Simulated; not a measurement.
An input:

Input:
```yaml
crystal:
  lattice:
    - [3.2127837062, 0.0, 0.0]
    - [-1.6063918531, 2.7823523064, 0.0]
    - [0.0, 0.0, 5.1297690979]
  atoms:
    - { symbol: Mg, position: [0.3333333333, 0.6666666667, 0.75] }
    - { symbol: Mg, position: [0.6666666667, 0.3333333333, 0.25] }
kpoints:
  mp_grid: { grid: [15, 15, 8] }
basis: { xc_grid: 2 }
hamiltonian:
  xc: pbe
  pseudopotentials: { kind: paw }
scf:
  occupations: { method: gaussian, width: 0.1 }
relax:
  f_tol: 0.01
  max_steps: 60
  cell: { stress_tol: 0.008 }
output: { eigenvalues: true }
```

Question: How many symmetry operations and irreducible k-points will the run report?

Answer: 24 operations, 135 of 1800 k-points.

Question: With a cutoff of 420 eV, how many plane waves at Γ?

Answer: 905.

It took around 20 core-seconds (rough) on shared server cores.

Space group P6_3/mmc (hcp (Mg type)). The PBE relaxation kept the symmetry of its start.

Potentials: the later of the program's two PAW sets.

The program is a plane-wave DFT code.
